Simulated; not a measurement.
Na$_{3}$SbSe$_{4}$:
```
CELL_PARAMETERS angstrom
     -3.63540     3.63540     3.63540
      3.63540    -3.63540     3.63540
      3.63540     3.63540    -3.63540
ATOMIC_POSITIONS crystal
  Na 0.50000 0.00000 0.50000
  Na 0.00000 0.50000 0.50000
  Na 0.50000 0.50000 0.00000
  Sb 0.00000 0.00000 0.00000
  Se 0.00000 0.00000 0.39501
  Se 0.00000 0.39501 0.00000
  Se 0.60499 0.60499 0.60499
  Se 0.39501 0.00000 0.00000
```

x, y and z are the axes in which the lattice vectors are written.

Task: Give the proper piezoelectric stress tensor with relaxed ions from DFT-LDA with PAW potentials.

Result: In C/m², rows x, y, z, Voigt columns; mesh uncertainty up to 0.00.
```
0.00  0.00  0.00  0.65  0.00  0.00
0.00  0.00  0.00  0.00  0.65  0.00
0.00  0.00  0.00  0.00  0.00  0.65
```

The elastic tensor of the same run (GPa):

```
40.5  19.1  19.1   0.0   0.0   0.0
19.1  40.5  19.1   0.0   0.0   0.0
19.1  19.1  40.5   0.0   0.0   0.0
 0.0   0.0   0.0   5.6   0.0   0.0
 0.0   0.0   0.0   0.0   5.6   0.0
 0.0   0.0   0.0   0.0   0.0   5.6
```

Task: Convert to strain constants d = e·S.

Result: In pC/N:
```
  0.0    0.0    0.0  115.9    0.0    0.0
  0.0    0.0    0.0    0.0  115.9    0.0
  0.0    0.0    0.0    0.0    0.0  115.9
```

Space group I-43m. The first step of the workflow began from a Materials Project structure, measured or hypothetical; the Crystallography Open Database files this formula in space group No. 217, but the cells were not matched. Its standing as an ambient phase is unchecked. Symmetry was held in the LDA relaxation; of distortions, only those at the zone centre were tested. Scalar-relativistic: spin–orbit coupling is off unless named, which matters more the heavier the elements.

Potentials: the later of the program's two PAW sets.
